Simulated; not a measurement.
The relaxed structure here is a generated cell of Si2Ni: the first start was made by placing the elements on the sites of a structure type, and the end was not matched to a known phase here, so it may be hypothetical. Known forms of Si2Ni include space group No. 225.

A relaxed structure of Si2Ni. Space group P6₃mc (No. 186). Calculation: PBE (plane waves to 420 eV, PAW, scalar-relativistic).

```cif
data_Ni2Si4
_chemical_formula_sum 'Ni2 Si4'
_space_group_name_H-M_alt 'P63mc'
_space_group_IT_number 186
_space_group_name_Hall 'P 6c -2c'
_cell_length_a 3.81106
_cell_length_b 3.81106
_cell_length_c 6.75796
_cell_angle_alpha 90.000
_cell_angle_beta 90.000
_cell_angle_gamma 120.000
loop_
_atom_site_label
_atom_site_type_symbol
_atom_site_symmetry_multiplicity
_atom_site_Wyckoff_symbol
_atom_site_fract_x
_atom_site_fract_y
_atom_site_fract_z
_atom_site_occupancy
Ni1 Ni 2 b 0.33333 0.66667 0.36455 1
Si1 Si 2 a 0.00000 0.00000 0.41378 1
Si2 Si 2 b 0.66667 0.33333 0.20369 1
```

```json
{
 "volume_per_atom": "14.17 Å³",
 "band_gap": "no gap (metallic)",
 "Density of states at the Fermi level": "about 0.30 states/eV/atom (0.05 eV Fermi–Dirac broadening, 14×14×7 k-mesh)",
 "shortest_distances": "Ni–Si 2.23 Å; Si–Si 2.62 Å",
 "k-mesh": "14×14×7"
}
```

Band energies at high-symmetry points (eV from the Fermi level; labels of this space group; no spin-orbit coupling), from −5 eV up to 2.1 eV:

```csv
point,energies
Γ,-4.71 -4.71 -4.54 -4.38 -4.38 -3.01 -3.01 -2.79 -2.79 -2.69 -1.26 0.16 0.16 1.22 1.22 1.24
M,-3.80 -3.76 -3.74 -3.43 -3.20 -3.18 -3.12 -3.09 -2.63 -2.34 -1.57 -1.50 0.74 1.37 2.03
K,-4.50 -4.50 -3.35 -3.35 -3.22 -2.89 -2.89 -2.72 -2.40 -1.60 -1.60 -1.13
A,-4.56 -4.56 -4.56 -4.56 -2.88 -2.88 -2.88 -2.88 -2.33 -2.33 0.74 0.74 0.74 0.74 1.27 1.27
L,-4.95 -4.95 -3.77 -3.77 -3.71 -3.71 -3.17 -3.17 -3.12 -3.12 -2.17 -2.17 -1.73 -1.73 -0.03 -0.03 1.83 1.83
H,-4.15 -4.15 -3.78 -3.78 -3.37 -3.37 -2.77 -2.77 -2.50 -2.50 -1.06 -1.06 -0.10 -0.10 1.91 1.91
```

No spin polarisation in the result. A magnetic state may lie lower.

The run could not lose the symmetry of its start, so the end can be a saddle point.

It was reached from a disturbed copy of a P6₃/mmc (No. 194) cell (AFLOW prototype AB2_hP6_194_c_ad (B8_2, as in InNi2)), against which it lies -0.36 eV/atom.
